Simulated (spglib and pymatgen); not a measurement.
# LiNbO$_{3}$: one structure

```yaml
crystal:
  lattice:
    - [2.63472, 1.52116, 4.63437]
    - [-2.63472, 1.52116, 4.63437]
    - [0.00000, -3.04231, 4.63437]
  atoms:
    - { symbol: Li, position: [0.75000, 0.75000, 0.75000] }
    - { symbol: Li, position: [0.25000, 0.25000, 0.25000] }
    - { symbol: Nb, position: [0.00000, 0.00000, 0.00000] }
    - { symbol: Nb, position: [0.50000, 0.50000, 0.50000] }
    - { symbol: O, position: [0.62963, 0.87036, 0.25000] }
    - { symbol: O, position: [0.37036, 0.12963, 0.75000] }
    - { symbol: O, position: [0.25000, 0.62964, 0.87036] }
    - { symbol: O, position: [0.75000, 0.37036, 0.12964] }
    - { symbol: O, position: [0.87036, 0.25000, 0.62963] }
    - { symbol: O, position: [0.12963, 0.75000, 0.37036] }
```

Problem. Compute the reciprocal basis b1, b2, b3 (a_i·b_j = 2π δ_ij).

Solution. rows in 1/Å:
```
 1.1924   0.6884   0.4519
-1.1924   0.6884   0.4519
 0.0000  -1.3768   0.4519
```

Zone volume 2.226 Å⁻³.

Problem. How many irreducible k-points remain of a Γ-centred 10×10×10 mesh, with time reversal?

Solution. 116 of 1000.

Problem. Which high-symmetry points and path would a band plot use?

Solution. One answer among several that fit: the path of Hinuma et al. (seekpath, lattice type hR1): Γ–T, T–H_2, H_0–L, L–Γ, Γ–S_0, S_2–F, F–Γ.

```tsv
point	k1	k2	k3
Γ	0.0000	0.0000	0.0000
T	0.5000	0.5000	0.5000
H_2	0.7615	0.2385	0.5000
H_0	0.5000	-0.2385	0.2385
L	0.5000	0.0000	0.0000
S_0	0.3692	-0.3692	0.0000
S_2	0.6308	0.0000	0.3692
F	0.5000	0.0000	0.5000
```

Coordinates from mp-552588 of the Materials Project (computed, not measured). Worked out with spglib and pymatgen to 0.01 Å.
